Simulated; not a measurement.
Sn2SeS as one 4-atom ordering (R-3m) on the rocksalt lattice, relaxed with r2SCAN, was run under altered settings. All numbers are computed, without spin polarisation but where a row says otherwise.

```
CELL_PARAMETERS angstrom
2.09015 1.20675 6.81192
-2.09015 1.20675 6.81192
0.00000 -2.41350 6.81192
ATOMIC_POSITIONS crystal
S 0.00000 0.00000 0.00000
Se 0.50000 0.50000 0.50000
Sn 0.25334 0.25334 0.25334
Sn 0.74666 0.74666 0.74666
```

The base run's other keys:
```yaml
kpoints:
  mp_grid: { grid: [4, 4, 4] }
hamiltonian:
  xc: hse06
scf:
  occupations: { method: fixed }
  n_extra_bands: 5
```

It takes 19 iterations with 1973 plane waves at 420 eV and 13 k points, and leaves a mean stress of -0.80 GPa. The gap over this mesh is 0.451 eV. It ran on 4 threads of Arm Neoverse N1, on a shared host.

Outcomes, with energy and stress as changes against the base:
```
                                  setting    outcome  ΔF (meV/atom)  Δ mean stress (GPa)  gap on the mesh (eV)  iterations  wall time
 PBE hybrid, exx coeff 0.3, omega 0.3 1/Å  converged              –                 -0.1                 0.474          20       51 s
PBE hybrid, exx coeff 0.75, omega 0.3 1/Å  converged              –                 -1.8                 0.206          27       62 s
PBE hybrid, exx coeff -0.2, omega 0.5 1/Å    refused              –                    –                     –           –     0.02 s
               hamiltonian.dispersion: d4  converged           -356                 -2.1                 0.451          19       51 s
```
A dash marks a value that wasn't obtained or can't be compared. Stress is positive in compression. The base took 52 s.

- PBE hybrid, exx coeff 0.3, omega 0.3 1/Å. That is 30 % exact exchange, screened with ω = 0.3 1/Å, against HSE06's 25 % screened at 0.208 1/Å. The mean stress moves by -0.1 GPa and the gap on the mesh by +0.023 eV (to 0.474). Totals of different functionals aren't comparable.
- PBE hybrid, exx coeff 0.75, omega 0.3 1/Å. That is 75 % exact exchange, screened with ω = 0.3 1/Å, against HSE06's 25 % screened at 0.208 1/Å. The mean stress moves by -1.8 GPa and the gap on the mesh by -0.245 eV (to 0.206). Totals of different functionals aren't comparable.
- PBE hybrid, exx coeff -0.2, omega 0.5 1/Å. The program doesn't start. Error: invalid value for `hamiltonian.xc.exx.coeff`: must be finite and in (0, 1]; got -0.2
- hamiltonian.dispersion: d4. The free energy moves by -356 meV an atom, the mean stress by -2.1 GPa and the gap on the mesh by 0.000 eV (to 0.451). A pairwise correction adds to energy, forces and stress and leaves the bands alone.

No spin-orbit coupling is included; it can move band edges with weight on the heavy atoms by tenths of an eV.

The program warns that its thresholds are loose for a hybrid's stress.
